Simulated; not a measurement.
Al2O3 in space group Pbcn (No. 60; Al on 8d, O on 8d, O on 4c) under volume change, plane-wave PAW r²SCAN, shape and atoms relaxed at each volume.

| V (Å³/atom) | E − E(relaxed) (meV/atom) | P (GPa) | gap on the k-mesh (eV) |
|---|---|---|---|
| 7.567 | 63.0 | 29.18 | 7.75 |
| 7.816 | 26.5 | 17.95 | 7.33 |
| 8.065 | 6.3 | 8.30 | 6.94 |
| 8.315 | 0.0 | 0.00 | 6.56 |
| 8.564 | 5.7 | -7.13 | 6.21 |
| 8.814 | 21.7 | -13.24 | 5.89 |
| 9.063 | 46.5 | -18.45 | 5.58 |

Task: What does a third-order Birch–Murnaghan fit give for V₀, B₀ and B′?

Result: V₀ = 8.31 Å³/atom, B₀ = 255 GPa, B′ = 4.1.

Task: How does the gap respond to pressure near equilibrium?

Result: dE_g/d ln V ≈ -12.0 eV, so dE_g/dP = −(dE_g/d ln V)/B₀ ≈ 47 meV/GPa (for the gap sampled on this mesh).

The workflow started from a Materials Project entry (that database holds measured and hypothetical structures alike); the Crystallography Open Database copy checked does not list it. It is not the phase usual at ambient conditions (space group No. 167). The r²SCAN relaxation kept the symmetry of its start; its stability against distortions is not shown here.

Potentials: the later of the program's two PAW sets.
